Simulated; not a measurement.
BaCuSF:
```
CELL_PARAMETERS angstrom
      4.09288     0.00000     0.00000
      0.00000     4.09288     0.00000
      0.00000     0.00000     9.06911
ATOMIC_POSITIONS crystal
  Ba 0.00000 0.50000 0.82094
  Ba 0.50000 0.00000 0.17906
  Cu 0.50000 0.50000 0.50000
  Cu 0.00000 0.00000 0.50000
  S  0.00000 0.50000 0.35676
  S  0.50000 0.00000 0.64324
  F  0.50000 0.50000 0.00000
  F  0.00000 0.00000 0.00000
```

Relaxed with r²SCAN.

**Question.** Give charges and volumes of the independent atoms from Bader basins, plane-wave PAW r²SCAN.

**Answer.** 

```
atom  Bader charge (e)  Bader volume (Å³)
----  ----------------  -----------------
Ba1              +1.57               23.6
Cu3              +0.44               13.1
S5               -1.16               24.9
F7               -0.85               14.4
```

Space group P4/nmm. The first step of the workflow began from a Materials Project structure, measured or hypothetical; the Crystallography Open Database copy checked does not list it. Its standing as an ambient phase is unchecked. The cell was relaxed with r²SCAN under the symmetry of its start; phonons on a q-mesh show no instability. No spin polarisation was allowed. No Hubbard U is applied. Spin–orbit coupling is left out wherever it is not named.

Potentials: the earlier of the program's two PAW sets. The files were generated under PBE; for other functionals the program regenerates the frozen cores, and for LDA and PBEsol the local potential too.
